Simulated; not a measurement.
Ta2O5:
```xyz
7
Lattice="3.8393 0.0000 0.0000 0.0000 3.8588 0.0000 -1.9171 0.0000 6.5013" Properties=species:S:1:pos:R:3 pbc="T T T"
Ta     0.9620     0.0000     5.1506
Ta     0.9603     0.0000     1.3506
O      0.9631     1.9294     5.1953
O      0.9591     1.9294     1.3059
O     -0.9573     0.0000     5.6579
O      2.8795     0.0000     0.8434
O      0.9611     0.0000     3.2506
```

Cartesian axes are those of the cell as given.

Problem. Give the high-frequency dielectric tensor and the Born effective charge tensors of the independent atoms from DFPT, DFT-PBEsol with PAW potentials.

Solution. 
ε∞:
```
4.72  0.00  0.00
0.00  6.71  0.00
0.00  0.00  4.75
```
Z* of atom 1 (Ta), rows: field, columns: displacement, in e:
```
 6.86   0.00   0.00
 0.00  10.04   0.00
 0.00   0.00   7.04
```
Z* of atom 3 (O), rows: field, columns: displacement, in e:
```
-1.28   0.00   0.00
 0.00  -7.90   0.00
 0.00   0.00  -1.24
```
Z* of atom 5 (O), rows: field, columns: displacement, in e:
```
-5.20   0.00   0.00
 0.00  -1.45   0.00
 0.00   0.00  -2.51
```
Z* of atom 7 (O), rows: field, columns: displacement, in e:
```
-0.74   0.00   0.00
 0.00  -1.38   0.00
 0.00   0.00  -6.58
```

Space group Cmmm within a loose tolerance (P2/m as run). The first step of the workflow began from a Materials Project structure, measured or hypothetical; the Crystallography Open Database copy checked does not list it. COD files the formula under space group No. 49, so this cell is another polymorph or a model. Its standing as an ambient phase is unchecked. The PBEsol relaxation kept the symmetry of its start; phonons on a q-mesh show weakly imaginary modes. The run is not spin-polarised. Scalar-relativistic: spin–orbit coupling is off unless named, which matters more the heavier the elements.

Potentials: the earlier of the program's two PAW sets. The files were generated under PBE; for other functionals the program regenerates the frozen cores, and for LDA and PBEsol the local potential too.
